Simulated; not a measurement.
W (hcp (Mg type), P6_3/mmc) at seven volumes, DFT-LDA with PAW potentials, shape and atoms relaxed at each. One row is withheld.

```csv
V (Å³/atom),P (GPa)
14.317,35.00
14.788,21.50
15.260,?
15.732,0.00
16.204,-8.44
16.676,-15.64
17.148,-21.78
```

### Question
Fit the shown pressures and predict the withheld one.

### Answer
Third-order Birch–Murnaghan: P = (3/2)B₀(x^(7/2) − x^(5/2))[1 + (3/4)(B′ − 4)(x − 1)] with x = (V₀/V)^(2/3). Least squares on the six rows gives V₀ = 15.733 Å³/atom, B₀ = 303.8 GPa, B′ = 4.26. At V = 15.260, x = 1.0206 and P = 9.90 GPa. The run itself gave 9.89 GPa.

The workflow started from a Materials Project entry (that database holds measured and hypothetical structures alike); the Crystallography Open Database copy checked does not list it. It is not the phase usual at ambient conditions (space group No. 229). The LDA relaxation kept the symmetry of its start; whether a distortion lowers the energy is not shown. The run is not spin-polarised. Scalar-relativistic: spin–orbit coupling is off unless named, which matters more the heavier the elements.

Potentials: the earlier of the program's two PAW sets. The files were generated under PBE; for other functionals the program regenerates the frozen cores, and for LDA and PBEsol the local potential too.
